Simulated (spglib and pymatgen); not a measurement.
A powder of LuIr$_{2}$ is cubic.

Simulated powder pattern, Cu Kα, λ = 1.54184 Å (kinematic, ideal powder, no thermal factors, no anomalous dispersion; the 18 strongest lines at most, above 1 %, up to 2θ = 90°):

| 2θ (°) | I/Imax (%) |
|---|---|
| 20.61 | 8.0 |
| 33.98 | 24 |
| 40.07 | 100 |
| 41.94 | 43 |
| 48.81 | 6.1 |
| 53.52 | 1.9 |
| 60.80 | 9.4 |
| 64.93 | 33 |
| 71.51 | 30 |
| 75.34 | 1.5 |
| 81.59 | 4.1 |
| 85.28 | 12 |
| 86.50 | 18 |

Task: Assign Miller indices and find the cell.

Result: With 1/d² = (h² + k² + l²)/a², the values of sin²θ stand in the ratios 3 : 8 : 11 : 12 : 16 : 19 : 24 : 27 : 32 : 35 : 40 : 43 : 44. Centring F, a = b = c = 7.463 Å, α = β = γ = 90.00°. Lines: 20.61° (111), 33.98° (220), 40.07° (311), 41.94° (222), 48.81° (400), 53.52° (331), 60.80° (422), 64.93° (511)+(333), 71.51° (440), 75.34° (531), 81.59° (620), 85.28° (533), 86.50° (622). The structure behind the pattern has space group Fd-3m, origin choice 1 (No. 227); the lines alone need not fix it.

The structure is the DFT-relaxed one (GGA, GGA+U or r2SCAN) of Materials Project entry mp-1761. By spglib and pymatgen, symprec 0.01 Å.
